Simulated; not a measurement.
Unnamed-code input:

Unnamed-code input:
```yaml
crystal:
  lattice:
    - [3.8061019004, 0.0, 0.0]
    - [-1.9030509502, 3.2961809352, 0.0]
    - [0.0, 0.0, 6.2447433658]
  atoms:
    - { symbol: Zn, position: [0.6666666667, 0.3333333333, 0.9997479234] }
    - { symbol: Zn, position: [0.3333333333, 0.6666666667, 0.4997479234] }
    - { symbol: S, position: [0.6666666667, 0.3333333333, 0.6254520766] }
    - { symbol: S, position: [0.3333333333, 0.6666666667, 0.1254520766] }
kpoints:
  mp_grid: { grid: [8, 8, 5] }
hamiltonian:
  xc: r2scan
  pseudopotentials: { kind: paw }
scf:
  occupations: { method: gaussian, width: 0.01 }
relax:
  f_tol: 0.01
  max_steps: 60
  cell: { stress_tol: 0.015 }
output: { eigenvalues: true }
```

Output (shortened):

```
Relaxation: its limit of steps is 60 (relax.max_steps)
Pseudopotentials: kind: paw
Pseudopotential: Zn, paw, valence charge 12
Pseudopotential: S, paw, valence charge 6
Functional definition: r2SCAN
Crystal: 4 atoms, lattice volume = 78.344 Å³
Basis set: ecut = 500 eV, 1973 PW (Γ), exchange–correlation on 120×120×192 points (64 copies of the dense FFT grid, shifted against one another)
Bands: 22, of which v1, the nominal top of the filled ones, is band 18 counted from 1 (17 counted from 0)
Symmetry: 12 space group operations
Space group: P63mc (ITA 186), of the structure as read, at distance tolerance 4.3e-5 Å
k-points: 30 of 320 (time reversal used)
PAW frozen core: Zn, regenerated for the run's functional
PAW frozen core: S, regenerated for the run's functional
Initial wavefunctions: pseudopotential atomic-orbital guess
Eigensolver: davidson
Functional: x = r2scan, c = r2scan; τ floored in thin density (d = 2e-4 eV/Å³)
SCF iter   1: F=—  HF=-8466.893815 eV  |F-HF|=—  |Δ(HF+E_count)|=         —  Δρ=1.56e-2  dr2=9.41e-2  dr2_τ=1.34e-2  ethr=1.77e-3  ⟨swp⟩=6.1  Hψ=3257  notcnv=0
all-band conjugate gradients solve this SCF's bands
preconditioner: auto → Resta (q_TF=auto, 2.397 Å⁻¹)
SCF iter   2: F=—  HF=-8466.894216 eV  |F-HF|=—  |Δ(HF+E_count)|=   4.01e-4  Δρ=2.40e-3  dr2=2.74e-3  dr2_τ=5.30e-4  ethr=2.61e-4  ⟨swp⟩=2.4  Hψ=1515  notcnv=0
SCF iter   3: F=—  HF=-8466.890869 eV  |F-HF|=—  |Δ(HF+E_count)|=   3.35e-3  Δρ=3.27e-3  dr2=3.90e-3  dr2_τ=2.86e-5  ethr=7.60e-6  ⟨swp⟩=2.5  Hψ=1288  notcnv=0
SCF iter   4: F=—  HF=-8466.890567 eV  |F-HF|=—  |Δ(HF+E_count)|=   3.02e-4  Δρ=6.86e-4  dr2=1.97e-4  dr2_τ=6.95e-6  ethr=7.60e-6  ⟨swp⟩=3.0  Hψ=1207  notcnv=0
SCF iter   5: F=—  HF=-8466.890600 eV  |F-HF|=—  |Δ(HF+E_count)|=   3.34e-5  Δρ=1.58e-4  dr2=1.54e-5  dr2_τ=4.84e-7  ethr=5.46e-7  ⟨swp⟩=2.0  Hψ=1200  notcnv=0
SCF iter   6: F=—  HF=-8466.890607 eV  |F-HF|=—  |Δ(HF+E_count)|=   6.99e-6  Δρ=4.18e-5  dr2=8.87e-7  dr2_τ=5.04e-9  ethr=4.27e-8  ⟨swp⟩=2.0  Hψ=1200  notcnv=0
SCF iter   7: F=-8466.890608 eV  HF=-8466.890608 eV  |F-HF|=1.18e-8  |Δ(HF+E_count)|=   4.15e-7  Δρ=5.56e-6  dr2=2.49e-8  dr2_τ=5.56e-10  ethr=2.78e-10  ⟨swp⟩=6.0  Hψ=3406  notcnv=0
SCF 1 converged in 7 iterations: F = -8466.890608 eV  dr2 = 2.49e-8
relax step   1: F+E_penalty+E_count = -8466.89060752 eV  Δ(F+E_penalty+E_count) = +0.000e0 eV  max|allowed force component| = 1.453e-3 eV/Å  Δτ_max = 0.0000 Å  P = +0.004 GPa  Ω = 78.344 Å³  (7 SCF iters, dr2 threshold 1.00e-7 eV, accepted)
Crystal: 4 atoms, lattice volume = 78.344 Å³
Initial density: handed on by an earlier stage of this run
Initial wavefunctions: pseudopotential atomic-orbital guess (no wavefunctions were taken with the density)
iter 1 solved again at ethr=2.00e-7 eV; its pass at ethr=3.10e-3 eV (dr2=7.19e-5 eV) is discarded
SCF iter   1: F=—  HF=-8466.890608 eV  |F-HF|=—  |Δ(HF+E_count)|=         —  Δρ=5.27e-6  dr2=2.26e-8  dr2_τ=3.91e-10  ethr=2.00e-7  ⟨swp⟩=3.1  Hψ=5163  notcnv=0
preconditioner: auto → Resta (q_TF=auto, 2.397 Å⁻¹)
SCF iter   2: F=—  HF=-8466.890608 eV  |F-HF|=—  |Δ(HF+E_count)|=   2.69e-7  Δρ=3.77e-6  dr2=1.20e-8  dr2_τ=2.17e-10  ethr=6.29e-11  ⟨swp⟩=3.2  Hψ=1579  notcnv=0
SCF iter   3: F=—  HF=-8466.890608 eV  |F-HF|=—  |Δ(HF+E_count)|=   9.77e-9  Δρ=3.47e-6  dr2=4.84e-9  dr2_τ=2.37e-10  ethr=3.34e-11  ⟨swp⟩=2.0  Hψ=1200  notcnv=0
SCF iter   4: F=—  HF=-8466.890608 eV  |F-HF|=—  |Δ(HF+E_count)|=   2.43e-9  Δρ=1.03e-6  dr2=7.81e-10  dr2_τ=6.69e-11  ethr=1.35e-11  ⟨swp⟩=2.1  Hψ=1037  notcnv=0
SCF iter   5: F=—  HF=-8466.890608 eV  |F-HF|=—  |Δ(HF+E_count)|=  3.27e-11  Δρ=6.39e-7  dr2=2.41e-10  dr2_τ=4.39e-12  ethr=2.17e-12  ⟨swp⟩=1.8  Hψ=1065  notcnv=0
SCF iter   6: F=-8466.890608 eV  HF=-8466.890608 eV  |F-HF|=0.00e0  |Δ(HF+E_count)|=  7.28e-12  Δρ=5.60e-8  dr2=2.22e-12  dr2_τ=7.07e-14  ethr=1.00e-12  ⟨swp⟩=4.7  Hψ=3706  notcnv=0
SCF 2 converged in 6 iterations: F = -8466.890608 eV  dr2 = 2.22e-12
relax step   2: F+E_penalty+E_count = -8466.89060753 eV  Δ(F+E_penalty+E_count) = -4.246e-9 eV  max|allowed force component| = 1.449e-3 eV/Å  Δτ_max = 0.0000 Å  P = +0.004 GPa  Ω = 78.344 Å³  stress off target by 5.14e-3 GPa  SCF on the basis re-selected at this cell (its energy is not comparable with the rows above)  (6 SCF iters)
basis re-selected at this cell: Δ(F+E_penalty+E_count) = -4.246e-9 eV, ΔP = +0.000 GPa vs the last step
the relaxation is at rest under the 12 symmetry operations that the run kept from its start: a minimum is not shown …
SCF converged after 6 iterations
Free energy (F): -8466.890608 eV
Harris-Foulkes:  -8466.890608 eV  (|F-HF|=0.00e0)
Internal energy: -8466.890608 eV  (E = F + TS)
E sigma→0 (E₀):  -8466.890608 eV
Fermi energy:    7.011970 eV
--- Per-component energies (eV) ---
  E_band       = -2.556674
  E_kinetic    = 475.165723
  E_local      = -4089.859501  (includes V_loc(G=0)·N_el)
  E_nonlocal   = 1293.314613
  E_hartree    = 1716.409762
  E_xc         = -431.584878
  E_vxc        = -296.455213  (∫ρ·V_xc dr)
  E_paw        = -4919.932443  (= ΣΔE_a)
  E_vpaw       = -832.201192  (= ΣTr[D̂ρ^β])
  E_aug_tail   = -0.000121  (compensation charges beyond the density's cutoff)
  E_vtau       = 14.659451  (kinetic-family band-sum trace: ∫τ·v_τ [+ j·A + Jᵃ·Aᵃ] dr)
  E_ewald      = -2509.818993
  E_core_change = -0.584771  (= ΣΔE_core)
  E_smearing   =  0.000000  (= −TS)
  E_closure    =  0.000000  (closes the sum)
  Σ components = -8466.890608   (vs F -8466.890608, Δ=0.00e0)
  [band-id]    e_kinetic+e_local+e_nonlocal+2·e_hartree+e_vxc+e_vpaw+e_augmentation_tail+e_vtau = -2.556713   (vs E_band -2.556674, Δ=-3.89e-5)
--- Forces (eV/Å), atoms counted from 1 ---
  atom   1  Zn     0.00000000     0.00000000    -0.00144583
  atom   2  Zn     0.00000000     0.00000000    -0.00144583
  atom   3  S      0.00000000     0.00000000     0.00145301
  atom   4  S      0.00000000     0.00000000     0.00145301
  max |Σ_I F_I| component: 1.43e-5 eV/Å
--- Stress (GPa, compression-positive) ---
        0.003107       0.000000       0.000000
        0.000000       0.003107       0.000000
        0.000000       0.000000       0.005143
  P = ⅓ Tr σ = 0.0038 GPa (0.038 kbar)
  The stress holds the Pulay correction. Without it, at fixed plane waves, as pw.x and ABINIT print it: P = -0.0329 GPa
  The stress includes an estimate of the error left by incomplete SCF convergence (largest component 0.0000 GPa).
--- Band table (eV; the first three rows and the last of 30) ---
  k-point 0: bands = ["-8.1323", "-7.1688", "-0.9102", "-0.8955", "-0.8955", "-0.8052", "-0.8052", "-0.4072", "-0.4072", "-0.3294", "-0.3294", "-0.1744", "0.1522", "4.7013", "4.7013", "5.5381", "5.6227", "5.6227", "8.4012", "9.2321", "12.3950", "12.3950"]
  k-point 1: bands = ["-8.0532", "-7.2770", "-0.9141", "-0.8894", "-0.8894", "-0.8166", "-0.8166", "-0.5685", "-0.3978", "-0.3978", "-0.3348", "-0.3348", "0.8833", "4.7828", "4.7828", "4.7877", "5.5272", "5.5272", "9.0400", "9.3367", "12.4206", "12.4504"]
  k-point 2: bands = ["-7.8354", "-7.5408", "-0.9045", "-0.8711", "-0.8711", "-0.8434", "-0.8434", "-0.8198", "-0.3753", "-0.3753", "-0.3511", "-0.3511", "2.0548", "3.4247", "5.0018", "5.0018", "5.2855", "5.2855", "9.6032", "9.7163", "12.4963", "12.6662"]
  k-point 29: bands = ["-6.9530", "-6.9080", "-0.7959", "-0.7516", "-0.7393", "-0.6594", "-0.5197", "-0.5100", "-0.3872", "-0.3870", "-0.0872", "-0.0422", "0.7509", "0.8947", "2.4113", "2.9342", "3.9954", "4.2278", "10.4608", "10.8028", "11.8934", "12.5293"]
  band table: 22 of 22 bands, residual norms ≤ 1.0e-3 eV
--- Relaxed structure (1 steps of the walk, 1 accepted, 1 SCFs on fresh bases) ---
  F+E_penalty+E_count = -8466.89060753 eV   max|allowed force component| = 1.449e-3 eV/Å   (the final SCF, on the basis selected at the relaxed cell)
to start a new deck from the relaxed geometry:
  cell:  # Å, volume = 78.3441 Å³
    - [3.8061019004354324, 0.0, 0.0]
    - [-1.9030509502177162, 3.2961809351693145, 0.0]
    - [0.0, 0.0, 6.2447433658]
  atoms:
    - { symbol: Zn, position: [0.6666666666666665, 0.33333333333333326, 0.9997479233999998] }
    - { symbol: Zn, position: [0.33333333333333326, 0.6666666666666665, 0.4997479234] }
    - { symbol: S, position: [0.6666666666666665, 0.33333333333333326, 0.6254520765999999] }
    - { symbol: S, position: [0.33333333333333326, 0.6666666666666665, 0.12545207659999996] }
```

Cost: very roughly 23 core-seconds on shared cores.

Space group P6_3mc (wurtzite). The r²SCAN relaxation kept the symmetry of its start.

Potentials: the later of the program's two PAW sets.

The unnamed code is a plane-wave DFT program.
